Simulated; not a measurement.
In₂O₃:
```
CELL_PARAMETERS angstrom
      2.75621     1.59130     4.84552
     -2.75621     1.59130     4.84552
      0.00000    -3.18259     4.84552
ATOMIC_POSITIONS crystal
  In 0.14255 0.14255 0.14255
  In 0.85745 0.85745 0.85745
  In 0.35745 0.35745 0.35745
  In 0.64255 0.64255 0.64255
  O  0.54585 0.25000 0.95415
  O  0.45415 0.75000 0.04585
  O  0.95415 0.54585 0.25000
  O  0.04585 0.45415 0.75000
  O  0.25000 0.95415 0.54585
  O  0.75000 0.04585 0.45415
```

x, y and z are the axes in which the lattice vectors are written.

**Question.** Give the high-frequency dielectric tensor and the Born effective charge tensors of the independent atoms from DFPT, the unnamed program at the PBEsol level (PAW).

**Answer.** 
ε∞:
```
5.24  0.00  0.00
0.00  5.24  0.00
0.00  0.00  4.98
```
Z* of atom 1 (In), rows: field, columns: displacement, in e:
```
 3.40  -0.03   0.00
 0.03   3.40   0.00
 0.00   0.00   3.28
```
Z* of atom 5 (O), rows: field, columns: displacement, in e:
```
-2.20  -0.10   0.37
-0.10  -2.32  -0.21
 0.49  -0.28  -2.18
```

Space group R-3c (corundum). The workflow started from a Materials Project entry (that database holds measured and hypothetical structures alike); the Crystallography Open Database files this formula in space group No. 167, but the cells were not matched. It is not the phase usual at ambient conditions (space group No. 206). Symmetry was held in the PBEsol relaxation; whether a distortion lowers the energy is not shown. Scalar-relativistic: spin–orbit coupling is off unless named, which matters more the heavier the elements.

Potentials: the later of the program's two PAW sets.
